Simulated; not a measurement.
**A decomposition energy, worked out: Nb2Te6Mo**

Method: DFT PBE, scalar-relativistic, plane waves, PAW. Settings: cutoff 420 eV, Γ-centred meshes spaced at most about 0.3 Å⁻¹, and about 0.25 Å⁻¹ or finer for metals (2π included), Gaussian smearing. No spin polarisation.

The zero of energy is the elements' standard structures at the same level; no fitted shifts are applied.

These are static total energies at zero pressure. Weakly bound directions are ill-defined at this level, which has no dispersion term (Nb2Te6Mo P-62m, Te2Mo P6_3/mmc, NbTe2 C2/m). These runs have no spin–orbit coupling, which can matter for Te. The reference form of Te is held partly by dispersion forces, which this level lacks.

A trial structure of Nb2Te6Mo (reached from: Nb/Mo ordered on a cell of Te2Mo; relaxed: space group P-62m (No. 189), a = 6.296 Å, c = 8.358 Å) has a formation energy of -0.365 eV/atom. At its composition the lowest mixture among the elements and 10 reference phases computed alike (others may be missing) consists of these:

```tsv
phase	source	ΔE_f (eV/atom)
Te2Mo (P6_3/mmc)	Materials Project	-0.267
NbTe2 (C2/m)	COD	-0.462
```

Problem. Write the balanced decomposition and find its energy per atom, per formula unit and per mole of formula units.

Solution. Balancing Nb, Te and Mo gives Nb2Te6Mo → Te2Mo + 2 NbTe2. The left side holds 9 atoms, and the products take 3/9 (Te2Mo) and 6/9 (NbTe2) of them. The mixture therefore lies at 3/9 × (-0.267) + 6/9 × (-0.462) = -0.397 eV/atom. The reaction energy is -0.397 − (-0.365) = -0.032 eV/atom. Times 9 atoms that is -0.288 eV per Nb2Te6Mo, and times 96.485 it is -28 kJ per mole of Nb2Te6Mo. Decomposition is downhill, so the trial structure is unstable against this mixture.
